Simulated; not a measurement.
Problem. Each is relaxed and computed with plane-wave PAW r²SCAN. Which is the only metal?
A) ZrCoF6, R-3 (Co on 3a, Zr on 3b, F on 18f)
B) ZrC, NiAs type
C) NaCl, NiAs type
D) Ho2CF2, P-3m1 (Ho on 2d, C on 1a, F on 2d)

Solution. B, ZrC, NiAs type. ZrC: metal; Ho2CF2: gap 1.27 eV (indirect); NaCl: gap 5.24 eV (direct); ZrCoF6: gap 1.83 eV (indirect). Caveat: open 4f shells can settle in a state that is not the lowest. Spin orders computed, not proven ground states: Ho2CF2, P-3m1 (Ho on 2d, C on 1a, F on 2d) ferromagnetic; ZrCoF6, R-3 (Co on 3a, Zr on 3b, F on 18f) ferromagnetic. Not the usual ambient phase: ZrC, NiAs type; NaCl, NiAs type. Standing as an ambient phase not checked: Ho2CF2, P-3m1 (Ho on 2d, C on 1a, F on 2d); ZrCoF6, R-3 (Co on 3a, Zr on 3b, F on 18f). All cells were relaxed under the symmetry of their starts (and spin orders); stability against distortions was not tested throughout. Rows with no word on spin ran without spin polarisation. No Hubbard U is applied. Scalar-relativistic: spin–orbit coupling is off unless named, which matters more the heavier the elements.

Potentials: the later of the program's two PAW sets.
